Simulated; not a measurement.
Pb$_{3}$O$_{4}$ in space group Pbam (No. 55; Pb on 4g, Pb on 2d, O on 4g, O on 4h) at seven volumes, r²SCAN (plane waves, PAW), shape and atoms relaxed at each. One row is withheld.

```
V (Å³/atom)  P (GPa)  gap on the k-mesh (eV)
-----------  -------  ----------------------
15.509          5.68                    1.20
16.020          3.22                    1.25
16.532          1.36                    1.30
17.043         -0.01                    1.35
17.554         -0.97                    1.40
18.066             ?                       ?
18.577         -2.07                    1.53
```

Task: Fit the shown pressures and predict the withheld one.

Result: Third-order Birch–Murnaghan: P = (3/2)B₀(x^(7/2) − x^(5/2))[1 + (3/4)(B′ − 4)(x − 1)] with x = (V₀/V)^(2/3). Least squares on the six rows gives V₀ = 17.043 Å³/atom, B₀ = 38.42 GPa, B′ = 10.14. At V = 18.066, x = 0.9619 and P = -1.64 GPa. The run itself gave -1.63 GPa.

Task: Do the same for the gap.

Result: A parabola in y = ln(V/V₀) gives E_g = 1.35 + (1.8)y + (3)y² eV; at y = 0.0583 that is 1.47 eV. The run gave 1.46 eV.

The workflow started from a Materials Project entry (that database holds measured and hypothetical structures alike); the Crystallography Open Database files this formula in space group No. 55, but the cells were not matched. Whether it is the stable phase at ambient conditions was not checked. Symmetry was held in the r²SCAN relaxation; its stability against distortions is not shown here. Scalar-relativistic: spin–orbit coupling is off unless named, which matters more the heavier the elements.

Potentials: the later of the program's two PAW sets.
